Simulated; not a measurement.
Here is the system:

Gd:
```
CELL_PARAMETERS angstrom
      3.64024     0.00000     0.00000
     -1.82012     3.15254     0.00000
      0.00000     0.00000     5.90793
ATOMIC_POSITIONS crystal
  Gd 0.33333 0.66667 0.75000
  Gd 0.66667 0.33333 0.25000
```
The run is spin-polarised.

This is the r²SCAN-relaxed structure.

Q: All from r²SCAN in a plane-wave PAW code, unless another level is named. Estimate the magnetic order.

A: ferromagnetic.

Space group P6_3/mmc (hcp (Mg type)). The r²SCAN relaxation kept the symmetry of its start. Spin order of the final state: ferromagnetic, chosen from 3 collinear starts compared on coarse meshes (ties went to the first, and starts can fall back to one state), not a proven ground state. Textbook magnetic order: ferromagnetic. The 4f shell is in the valence, and the state reached may lie above the lowest one. Other orbital occupations within this spin state were not tried. No Hubbard U is applied. Scalar-relativistic: spin–orbit coupling is off unless named, which matters more the heavier the elements.

Potentials: the later of the program's two PAW sets.
